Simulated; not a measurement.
## FrI in the rocksalt structure

Level of theory: DFT, PBEsol, scalar-relativistic, no spin polarisation; plane waves to 600 eV with PAW datasets, 8×8×8 k-mesh, Gaussian smearing of 0.05 eV; PAW files: the program's generated set soft_2.

```xyz
2
Lattice="0.0000 3.9705 3.9705 3.9705 0.0000 3.9705 3.9705 3.9705 0.0000" Properties=species:S:1:pos:R:3 pbc="T T T"
Fr    3.9705    3.9705    3.9705
I     0.0000    0.0000    0.0000
```

The cell came from substitution into a structure type; no database entry of this phase was matched, which doesn't show that none exists.

At this volume the pressure is -0.52 GPa; it isn't quite the equilibrium of this level of theory.

The cell has space group Fm-3m (read at 0.01 Å). In it the stress is -0.52, -0.52, -0.52, 0.00, 0.00, 0.00 GPa and the largest force component 0.000 eV/Å. Each change below starts from this cell, without further relaxation. Stress is in GPa, positive in compression, in the order xx, yy, zz, yz, xz, xy; energies are counted from the cell above.

Task: One atom was moved along a Cartesian axis, and these forces appeared. Which atom, and about how far?
| atom | Fx (eV/Å) | Fy | Fz |
| --- | --- | --- | --- |
| Fr1 | -0.050 | 0.000 | 0.000 |
| I2 | 0.050 | 0.000 | 0.000 |

Result: Atom 1 (Fr) is moved by 0.08 Å along x; the energy changes by 2.0 meV per cell. Moving the other atom the opposite way is the same thing.

Task: What stress follows from an engineering strain of -1 % in xz, atoms carried along?

Result: -0.52, -0.52, -0.52, 0.00, 0.02, 0.00 GPa; the energy changes by 0.1 meV per cell.

No spin–orbit coupling, a notable omission for heavy elements.

Time and hardware: 3 timed runs behind this (PBEsol single point; inputs of 2 atoms) took 4.6 to 5.2 s of wall time each, on 4 threads (processor not recorded). The program was a development build.
